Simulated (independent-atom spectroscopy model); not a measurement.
X-ray fluorescence of TiZnH₁₂O₆F₆

Material: TiZnH₁₂O₆F₆, density 2.038 g/cm³ (from a DFT-relaxed cell). Calculated with the Sherman equation for a thick sample under monochromatic light: primary fluorescence only, ideal detector. Only a fixed set of main lines is modelled (Kα, Kβ; from Sc Lℓ, Lη, Lα, Lβ1-4,6,15, Lγ1-3; from Gd Mα and Mβ, which are rough), and Siegbahn partners within 80 eV are merged at their weighted mean. Lines under 1 keV or 0.3 % are left out.

Input settings:

```yaml
task: "xrf"
elements: ["Ti", "Zn", "H", "O", "F"]
counts: [1, 1, 12, 6, 6]
density: 2.038   # g/cm^3
photon_energy: 12.0   # keV
incidence_angle: 90   # deg
take_off_angle: 30   # deg
```

Conditions: 12 keV photons, incidence 90°, take-off 30° from the surface.

```tsv
energy (keV)	assignment	relative intensity	depth (μm)
4.509	Ti Kα1,2	6.9	18
4.932	Ti Kβ1,3	1.1	22
8.631	Zn Kα1,2	100.0	41
9.572	Zn Kβ1,3	16.4	49
```

The depth is the 1/e sampling depth of each line in this geometry.

No peak is listed for H, O, F: its lines are not excited, lie outside the range or fall under the cut.
